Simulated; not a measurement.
TaO$_{2}$ (R-3m), relaxed with r²SCAN+D4 (plane waves, PAW): a = 3.041 Å, b = 3.041 Å, c = 13.919 Å, α = 90.00°, β = 90.00°, γ = 120.00°.

```
Item            Value
--------------  -----
ΔH_f (eV/atom)  -2.47
```

Problem. The same phase is relaxed and computed with PBE+D3(BJ) in the same code. What are the cell and these values now?

Solution. a = 3.0340 Å, b = 3.0340 Å, c = 14.0539 Å, α = 90.00°, β = 90.00°, γ = 120.00°.

- ΔH_f (eV/atom): -2.25

Constructed cells (a structure type filled with these elements, in neither database checked): TaO2, R-3m (Ta on 3a, O on 6c). All cells were relaxed under the symmetry of their starts (and spin orders); stability against distortions was not tested throughout. Rows with no word on spin ran without spin polarisation. Scalar-relativistic: spin–orbit coupling is off unless named, which matters more the heavier the elements.

Potentials: the earlier of the program's two PAW sets.

The program is a plane-wave DFT code.

Formation energies count from the lowest solids of the elements computed at the same level, not from gases.
